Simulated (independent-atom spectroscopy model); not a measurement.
**LuSiPt: calculated X-ray and electron spectroscopy data**

Density 12.477 g/cm³ (from a DFT-relaxed cell); formula mass 398 g/mol; mass fractions Lu 43.9 %, Si 7.1 %, Pt 49.0 %.

**Photoelectron survey.** Peak areas are calculated for a homogeneous solid (computed cross sections, dipole angular factors, TPP-2M paths, tabulated binding energies of the elements, no chemical shifts). The TPP-2M gap parameter is set to 0, which shortens the paths if the solid is an insulator. At this photon energy non-dipole terms are ignored and TPP-2M is extrapolated. Listed are full shells bound by more than 14 eV, with kinetic energy above 150 eV and area above 1 % of the strongest (a doublet is listed only if both partners pass the cuts on binding and kinetic energy, and then whole if its stronger partner passes 1 %); Auger lines and the 2s levels of N, O and F are left out, and shallow levels are bands in real solids.

Conditions: photon energy 5414.7 eV, 60° between source and analyser.

| binding energy (eV) | assignment | relative intensity |
| --- | --- | --- |
| 26.7 | Lu 5p3/2 | 2.7 |
| 33.6 | Lu 5p1/2 | 1.6 |
| 51.7 | Pt 5p3/2 | 4.8 |
| 57.3 | Lu 5s | 1.7 |
| 65.3 | Pt 5p1/2 | 2.7 |
| 71.2 | Pt 4f7/2 | 4.1 |
| 74.5 | Pt 4f5/2 | 3.4 |
| 101.7 | Pt 5s | 2.6 |
| 149.7 | Si 2s | 1.9 |
| 196.3 | Lu 4d5/2 | 15.5 |
| 206.1 | Lu 4d3/2 | 11.5 |
| 314.6 | Pt 4d5/2 | 25.6 |
| 331.6 | Pt 4d3/2 | 19.1 |
| 359.2 | Lu 4p3/2 | 20.3 |
| 412.4 | Lu 4p1/2 | 11.1 |
| 506.8 | Lu 4s | 9.6 |
| 519.4 | Pt 4p3/2 | 27.1 |
| 609.1 | Pt 4p1/2 | 14.2 |
| 725.4 | Pt 4s | 11.5 |
| 1589.0 | Lu 3d5/2 | 69.0 |
| 1639.0 | Lu 3d3/2 | 50.3 |
| 1839.0 | Si 1s | 22.9 |
| 2024.0 | Lu 3p3/2 | 66.1 |
| 2122.0 | Pt 3d5/2 | 100.0 |
| 2202.0 | Pt 3d3/2 | 72.6 |
| 2264.0 | Lu 3p1/2 | 32.9 |
| 2491.0 | Lu 3s | 23.4 |
| 2645.0 | Pt 3p3/2 | 72.5 |
| 3027.0 | Pt 3p1/2 | 32.1 |
| 3296.0 | Pt 3s | 20.7 |

**X-ray optical constants.** Calculated from Henke scattering factors for independent atoms, n = 1 − δ + iβ; rough below about 100 eV and near edges. The attenuation length counts photoabsorption alone, and no critical angle is given where β exceeds 0.3 δ.

```
hν (eV)          δ          β  attenuation length (μm)  critical angle (°)
  183.3  1.261e-02  1.390e-02                   0.0387                   –
    214  1.046e-02  1.178e-02                   0.0391                   –
    291  7.446e-03  7.400e-03                   0.0458                   –
  392.4  5.352e-03  4.651e-03                   0.0541                   –
 4510.8  9.908e-05  1.966e-05                     1.11               0.807
   4820  8.704e-05  1.560e-05                     1.31               0.756
 6403.8  4.920e-05  5.707e-06                     2.70               0.568
 6930.3  4.183e-05  4.314e-06                     3.30               0.524
 8047.8  3.059e-05  2.529e-06                     4.85               0.448
  12500  1.275e-05  1.645e-06                     4.80               0.289
```

The total electron density is 3.08 per Å³.

**Core-loss edges.** Simulated for a thin specimen: atoms × partial cross section (first Born approximation, Dirac-Hartree-Slater continuum), single scattering, no white lines or giant resonances. Listed are K, p, d and f edges from 35 to 3200 eV; where a pair is split by more than 0.35 of the window only the lower edge is given, and overlap of windows is ignored.

Conditions: 100 keV beam, collection semi-angle 20 mrad, window 100 eV.

| edge (eV) | assignment | relative intensity | cross section (b) |
| --- | --- | --- | --- |
| 52 | Pt O2,3 | 100.0 | 141000 |
| 71 | Pt N6,7 | 35.0 | 49200 |
| 99 | Si L2,3 | 92.8 | 130000 |
| 196 | Lu N4,5 | 7.8 | 11000 |
| 315 | Pt N4,5 | 2.6 | 3620 |
| 359 | Lu N3 | 1.5 | 2070 |
| 519 | Pt N3 | 0.77 | 1090 |
| 1589 | Lu M5 | 0.35 | 487 |
| 1839 | Si K | 0.062 | 86.9 |
| 2024 | Lu M3 | 0.058 | 81.3 |
| 2122 | Pt M5 | 0.12 | 165 |
| 2645 | Pt M3 | 0.025 | 34.6 |

**Electron-excited X-ray lines.** Calculated thin-foil intensities (RBEB ionisation, xraylib yields and rates) for an ideal detector. Only a fixed set of main lines is modelled (Kα, Kβ; from Sc Lℓ, Lη, Lα, Lβ1-4,6,15, Lγ1-3; from Gd Mα and Mβ, which are rough), and Siegbahn partners within 80 eV are merged at their weighted mean. Lines under 0.5 % are left out.

Conditions: 300 keV beam, spectrum up to 20 keV.

```tsv
energy (keV)	assignment	relative intensity
1.582	Lu Mα1,2	100.0
1.633	Lu Mβ	27.8
1.740	Si Kα1,2	49.7
1.836	Si Kβ1,3	1.4
2.050	Pt Mα1,2	91.5
2.127	Pt Mβ	42.7
6.753	Lu Lℓ	2.6
7.650	Lu Lα1,2	58.8
7.857	Lu Lη	0.69
8.266	Pt Lℓ	3.1
8.607	Lu Lβ4	5.0
8.709	Lu Lβ1	25.6
8.738	Lu Lβ6	0.62
8.847	Lu Lβ3	6.5
9.048	Lu Lβ2,15	10.1
9.362	Pt Lα2	6.4
9.443	Pt Lα1	56.3
9.975	Pt Lη	0.62
10.144	Lu Lγ1	4.6
10.490	Lu Lγ2,3	2.8
10.840	Pt Lβ6	0.76
10.854	Pt Lβ4	3.0
11.071	Pt Lβ1	23.2
11.235	Pt Lβ3	3.5
11.248	Pt Lβ2,15	11.6
12.942	Pt Lγ1	4.5
13.273	Pt Lγ2	0.75
13.361	Pt Lγ3	0.95
```
